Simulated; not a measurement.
A run. Input:

Input:
```yaml
crystal:
  lattice:
    - [3.9007445619, 0.0, 0.0]
    - [0.0, 4.0341165412, 0.0]
    - [0.0, 0.0, 32.0]
  periodic: [true, true, false]
  atoms:
    - { symbol: Ge, position: [0.0, 0.0358419892, 0.4635401646] }
    - { symbol: Ge, position: [0.5, 0.5358419892, 0.5364598354] }
    - { symbol: Se, position: [0.5, 0.5986280108, 0.458931157] }
    - { symbol: Se, position: [0.0, 0.0986280108, 0.541068843] }
kpoints:
  mp_grid: { grid: [10, 8, 1] }
basis: { xc_grid: 2 }
hamiltonian:
  xc: lda
  pseudopotentials: { kind: paw }
scf:
  occupations: { method: gaussian, width: 0.01 }
relax:
  f_tol: 0.002
  max_steps: 80
  cell: { stress_2d_tol: 0.01 }
output:
  eigenvalues: true
```

Output (shortened):

```
Relaxation: its limit of steps is 80 (relax.max_steps)
Pseudopotentials: kind: paw
Pseudopotential: Ge, paw, valence charge 14
Pseudopotential: Se, paw, valence charge 16
Functional definition: SPW92
Crystal: 4 atoms, lattice volume = 503.554 Å³
Basis set: ecut = 420 eV, 9879 PW (Γ), exchange–correlation on 54×54×432 points (8 copies of the dense FFT grid, shifted against one another)
Bands: 36, of which v1, the nominal top of the filled ones, is band 30 counted from 1 (29 counted from 0)
Symmetry: 4 space group operations
Space group: Pmn21 (ITA 31), of the structure as read, at distance tolerance 8.0e-5 Å
k-points: 30 of 80 (time reversal used)
PAW frozen core: Ge, regenerated for the run's functional, and the local potential with it
PAW frozen core: Se, regenerated for the run's functional, and the local potential with it
Initial wavefunctions: pseudopotential atomic-orbital guess
Eigensolver: davidson
Functional: x = slater, c = lda
all-band conjugate gradients solve this SCF's bands
SCF 1 converged in 8 iterations: F = -19198.418765 eV  dr2 = 2.24e-9
relax step   1: F+E_penalty+E_count = -19198.41876542 eV  Δ(F+E_penalty+E_count) = +0.000e0 eV  max|allowed force component| = 2.686e-2 eV/Å  Δτ_max = 0.0000 Å  P = +0.037 N/m  Ω = 503.554 Å³  fix = [c, alpha, beta]  reactions: c +0.000 N/m  (8 SCF iters, dr2 …
density extrapolation: transplant  |δρ|_rms = 7.707e-3 e/Å³  SAD shift = 2.998e-2 e/Å³
Crystal: 4 atoms, lattice volume = 503.494 Å³
Initial density: handed on by an earlier stage of this run
Initial wavefunctions: those handed on with the density
SCF 2 converged in 5 iterations: F = -19198.419058 eV  dr2 = 9.71e-9
relax step   2: F+E_penalty+E_count = -19198.41905756 eV  Δ(F+E_penalty+E_count) = -2.921e-4 eV  max|allowed force component| = 1.575e-2 eV/Å  Δτ_max = 0.0098 Å  P = +0.029 N/m  Ω = 503.494 Å³  energy of the carried Pulay correction = +1.959e-6 eV  fix = [c, …
density extrapolation: transplant  |δρ|_rms = 7.714e-3 e/Å³  SAD shift = 1.312e-2 e/Å³
Crystal: 4 atoms, lattice volume = 503.679 Å³
SCF 3 converged in 4 iterations: F = -19198.419171 eV  dr2 = 1.07e-8
relax step   3: F+E_penalty+E_count = -19198.41917149 eV  Δ(F+E_penalty+E_count) = -1.139e-4 eV  max|allowed force component| = 5.834e-3 eV/Å  Δτ_max = 0.0045 Å  P = +0.002 N/m  Ω = 503.679 Å³  energy of the carried Pulay correction = -4.134e-6 eV  fix = [c, …
density extrapolation: transplant  |δρ|_rms = 7.704e-3 e/Å³  SAD shift = 8.078e-3 e/Å³
Crystal: 4 atoms, lattice volume = 503.639 Å³
Basis set: ecut = 420 eV, 9871 PW (Γ), exchange–correlation on 54×54×432 points (8 copies of the dense FFT grid, shifted against one another)
SCF 4 converged in 5 iterations: F = -19198.419219 eV  dr2 = 9.95e-10
relax step   4: F+E_penalty+E_count = -19198.41921897 eV  Δ(F+E_penalty+E_count) = -4.748e-5 eV  max|allowed force component| = 2.556e-3 eV/Å  Δτ_max = 0.0027 Å  P = -0.022 N/m  Ω = 503.639 Å³  energy of the carried Pulay correction = -2.796e-6 eV  fix = [c, …
density extrapolation: transplant  |δρ|_rms = 7.686e-3 e/Å³  SAD shift = 6.675e-3 e/Å³
Crystal: 4 atoms, lattice volume = 503.288 Å³
Basis set: ecut = 420 eV, 9875 PW (Γ), exchange–correlation on 54×54×432 points (8 copies of the dense FFT grid, shifted against one another)
SCF 5 converged in 5 iterations: F = -19198.419262 eV  dr2 = 7.83e-10
relax step   5: F+E_penalty+E_count = -19198.41926184 eV  Δ(F+E_penalty+E_count) = -4.287e-5 eV  max|allowed force component| = 2.644e-3 eV/Å  Δτ_max = 0.0020 Å  P = -0.010 N/m  Ω = 503.288 Å³  energy of the carried Pulay correction = +8.772e-6 eV  fix = [c, …
density extrapolation: transplant  |δρ|_rms = 7.676e-3 e/Å³  SAD shift = 2.280e-3 e/Å³
Crystal: 4 atoms, lattice volume = 503.160 Å³
Basis set: ecut = 420 eV, 9863 PW (Γ), exchange–correlation on 54×54×432 points (8 copies of the dense FFT grid, shifted against one another)
SCF 6 converged in 5 iterations: F = -19198.419278 eV  dr2 = 2.64e-10
relax step   6: F+E_penalty+E_count = -19198.41927774 eV  Δ(F+E_penalty+E_count) = -1.590e-5 eV  max|allowed force component| = 2.992e-4 eV/Å  Δτ_max = 0.0007 Å  P = -0.003 N/m  Ω = 503.160 Å³  energy of the carried Pulay correction = +1.299e-5 eV  fix = [c, …
Crystal: 4 atoms, lattice volume = 503.160 Å³
Initial wavefunctions: pseudopotential atomic-orbital guess (no wavefunctions were taken with the density)
SCF 7 converged in 8 iterations: F = -19198.419265 eV  dr2 = 3.08e-13
relax step   7: F+E_penalty+E_count = -19198.41926548 eV  Δ(F+E_penalty+E_count) = +1.226e-5 eV  max|allowed force component| = 3.007e-4 eV/Å  Δτ_max = 0.0000 Å  P = -0.003 N/m  Ω = 503.160 Å³  fix = [c, alpha, beta]  reactions: c +0.000 N/m  stress off …
SCF converged after 8 iterations
Free energy (F): -19198.419265 eV
Harris-Foulkes:  -19198.419265 eV  (|F-HF|=9.17e-10)
Internal energy: -19198.419265 eV  (E = F + TS)
E sigma→0 (E₀):  -19198.419265 eV
Fermi energy:    -4.021082 eV
--- Per-component energies (eV) ---
  E_band       = -1844.321509
  E_kinetic    = 459.332011
  E_local      = -143406.779942  (includes V_loc(G=0)·N_el)
  E_nonlocal   = -344.003835
  E_hartree    = 70980.819707
  E_xc         = -357.584659
  E_vxc        = -326.825238  (∫ρ·V_xc dr)
  E_paw        = -7526.052048  (= ΣΔE_a)
  E_vpaw       = -187.683300  (= ΣTr[D̂ρ^β])
  E_aug_tail   = -0.000627  (compensation charges beyond the density's cutoff)
  E_ewald      = 60987.598750
  E_core_change = 8.251377  (= ΣΔE_core)
  E_smearing   =  0.000000  (= −TS)
  E_closure    = 0.000000  (closes the sum)
  Σ components = -19198.419265   (vs F -19198.419265, Δ=0.00e0)
--- Forces (eV/Å), atoms counted from 1 ---
  atom   1  Ge     0.00000000     0.00030066     0.00002926
  atom   2  Ge     0.00000000     0.00030066    -0.00002926
  atom   3  Se     0.00000000    -0.00030065    -0.00014388
  atom   4  Se     0.00000000    -0.00030065     0.00014388
  max |Σ_I F_I| component: 2.75e-8 eV/Å
--- 2D stress c σ (N/m, compression-positive) ---
       -0.002515       0.000000       0.000000
        0.000000      -0.003291       0.000000
        0.000000       0.000000       0.000000
  P = ½ c Tr σ = -0.0029 N/m
  The stress holds the Pulay correction. Without it, at fixed plane waves: P = -0.0198 N/m
  The stress includes an estimate of the error left by incomplete SCF convergence (largest component 0.0000 N/m; it does not cover the PAW one-centre terms).
--- Band table (eV; the first three rows and the last of 30) ---
  k-point 0: bands = ["-52.4496", "-52.4496", "-52.4488", "-52.4486", "-52.4349", "-52.4348", "-52.4310", "-52.4307", "-52.4259", "-52.4255", "-29.3076", "-29.3022", "-29.2979", "-29.2962", "-29.2936", "-29.2829", "-29.2756", "-29.2719", "-29.2686", …
  k-point 1: bands = ["-52.4496", "-52.4496", "-52.4487", "-52.4486", "-52.4349", "-52.4347", "-52.4309", "-52.4307", "-52.4258", "-52.4255", "-29.3070", "-29.3025", "-29.2985", "-29.2964", "-29.2925", "-29.2827", "-29.2753", "-29.2718", "-29.2688", …
  k-point 2: bands = ["-52.4496", "-52.4496", "-52.4487", "-52.4486", "-52.4348", "-52.4347", "-52.4309", "-52.4308", "-52.4258", "-52.4256", "-29.3055", "-29.3032", "-29.3001", "-29.2973", "-29.2897", "-29.2822", "-29.2744", "-29.2712", "-29.2694", …
  k-point 29: bands = ["-52.4497", "-52.4497", "-52.4483", "-52.4483", "-52.4346", "-52.4346", "-52.4309", "-52.4309", "-52.4256", "-52.4256", "-29.3110", "-29.3110", "-29.2950", "-29.2950", "-29.2821", "-29.2821", "-29.2757", "-29.2757", "-29.2644", …
  ° read free of the cell's end (the report's vacuum.weakly_bound_levels)
  band table: 36 of 36 bands, residual norms ≤ 1.0e-3 eV
--- Relaxed structure (6 steps of the walk, 6 accepted, 1 SCFs on fresh bases) ---
  F+E_penalty+E_count = -19198.41926548 eV   max|allowed force component| = 3.007e-4 eV/Å   (the final SCF, on the basis selected at the relaxed cell)
to start a new deck from the relaxed geometry:
  cell:  # Å, volume = 503.1604 Å³
    - [3.9062844988682333, 0.0, 0.0]
    - [0.0, 4.025247479430282, 0.0]
    - [0.0, 0.0, 32.0]
  atoms:
    - { symbol: Ge, position: [0.0, 0.037800828051156636, 0.46350529555455194] }
    - { symbol: Ge, position: [0.5, 0.5378008280511566, 0.5364947044454481] }
    - { symbol: Se, position: [0.5, 0.5966691719488435, 0.45906736435761114] }
    - { symbol: Se, position: [0.0, 0.09666917194884338, 0.5409326356423889] }
```

Cost: roughly 5 core-minutes on shared cores.

Space group Pmn2_1 (puckered). The layer was cut from a bulk entry of the Materials Project (measured or hypothetical); whether that bulk phase is the ambient one, and whether the layer has been isolated, was not checked. The cell was relaxed with LDA under the symmetry of its start; its stability against distortions is not shown here. Spin–orbit coupling is left out wherever it is not named.

Potentials: the later of the program's two PAW sets.

The program is a plane-wave DFT code.
